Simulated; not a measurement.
Problem. Each is relaxed and computed with DFT-LDA with PAW potentials. Which is the only one with a gap?
A. ZrB2, P6/mmm (Zr on 1a, B on 2d)
B. WO3, P6/mmm (W on 3f, O on 6l, O on 3g)
C. W2C, Pnnm (W on 4g, C on 2a)
D. AlBW, Cmcm (Al on 4c, B on 4c, W on 4c)

Solution. B, WO3, P6/mmm (W on 3f, O on 6l, O on 3g). WO3: gap 0.59 eV (indirect); W2C: metal; AlBW: metal; ZrB2: metal. Standing as an ambient phase not checked: WO3, P6/mmm (W on 3f, O on 6l, O on 3g); W2C, Pnnm (W on 4g, C on 2a); AlBW, Cmcm (Al on 4c, B on 4c, W on 4c). Unstable at this level: WO3, P6/mmm (W on 3f, O on 6l, O on 3g). All cells were relaxed under the symmetry of their starts (and spin orders); stability against distortions was not tested throughout. Rows with no word on spin ran without spin polarisation. Spin–orbit coupling is left out wherever it is not named.

Potentials: the later of the program's two PAW sets.
